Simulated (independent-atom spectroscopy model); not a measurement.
Microprobe k-ratios of CdRh₂O₄

Material: CdRh₂O₄, density 7.654 g/cm³ (from a cell in the Crystallography Open Database). k-ratios are calculated against notional pure-element standards by Monte Carlo with 8000 tracks; absorption is included, secondary fluorescence is not, and H to Be give no line. Absorption of lines under 1 keV comes from tables that are poor there, so their k-ratios are uncertain by tens of per cent; lines near an edge of the matrix are ill-defined too.

Beam 10 keV at normal incidence, take-off angle 52.5°.

```tsv
line	mass share (%)	k-ratio	k / mass fraction	escaping fraction	mean depth (nm)
Cd Lα	29.4	0.257	0.87	0.92	98
Rh Lα	53.8	0.504	0.94	0.95	100
O Kα	16.7	0.0779	0.47	0.30	130
```

Run: 0.46 s of CPU time on 1 thread of Intel(R) Xeon(R) Processor @ 2.60GHz (shared host), peak memory 0.87 GiB. The time includes the standards where they had not yet been cached.
